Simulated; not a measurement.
BeTe in space group P4_2/mmc (No. 131; Be on 2c, Te on 2e), the unnamed program at the PBE level (PAW), all energies at zero smearing, with the estimated change up to a 700 eV cutoff added, with one set of potentials and settings (totals compare only within such a set). Cell of 4 atoms (2 Be, 2 Te): -14144.118 eV.

```
element                reference phase  E (eV/atom)
-------  -----------------------------  -----------
Be       P6_3/mmc, 2 atoms in the cell     -92.7620
Te         P3_221, 3 atoms in the cell   -6979.9590
```

Formation energy per atom, worked out: (-14144.118 − 2×(-92.7620) − 2×(-6979.9590))/4 = 0.331 eV/atom (32 kJ per mol of atoms), at 0 K, without zero-point energy or fitted corrections.

The cell is a constructed one: a structure type filled with these elements; neither database checked (COD, Materials Project) lists it. COD files the formula under space group No. 216, so this cell is another polymorph or a model. Whether it is the stable phase at ambient conditions was not checked. The cell was relaxed with PBE under the symmetry of its start; whether a distortion lowers the energy is not shown. The references are the lowest solids computed at this level, not always the standard phases. Spin–orbit coupling is left out wherever it is not named.

Potentials: the later of the program's two PAW sets.
